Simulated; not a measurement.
KRb₂ScF₆ in space group I4/m (No. 87; Pearson symbol tI20) at seven volumes, r²SCAN (plane waves, PAW), shape and atoms relaxed at each. One row is withheld.

| V (Å³/atom) | P (GPa) | gap on the k-mesh (eV) |
|---|---|---|
| 16.517 | 4.61 | 8.04 |
| 17.061 | 2.77 | 7.87 |
| 17.606 | 1.27 | 7.71 |
| 18.150 | -0.01 | 7.54 |
| 18.695 | ? | ? |
| 19.239 | -1.89 | 7.25 |
| 19.784 | -2.59 | 7.10 |

Fit the shown pressures and predict the withheld one.

P = (3/2)B₀(x^(7/2) − x^(5/2))[1 + (3/4)(B′ − 4)(x − 1)] with x = (V₀/V)^(2/3). Least squares on the six rows gives V₀ = 18.151 Å³/atom, B₀ = 37.9 GPa, B′ = 5.38. At V = 18.695, x = 0.9805 and P = -1.03 GPa. The run itself gave -1.05 GPa.

Do the same for the gap.

A parabola in y = ln(V/V₀) gives E_g = 7.55 + (-5.2)y + (0)y² eV; at y = 0.0295 that is 7.39 eV. The run gave 7.39 eV.

The first step of the workflow began from a Materials Project structure, measured or hypothetical; the Crystallography Open Database files this formula in space group No. 87, but the cells were not matched. Whether it is the stable phase at ambient conditions was not checked. Symmetry was held in the r²SCAN relaxation; whether a distortion lowers the energy is not shown. No spin polarisation was allowed. Spin–orbit coupling is left out wherever it is not named.

Potentials: the later of the program's two PAW sets.
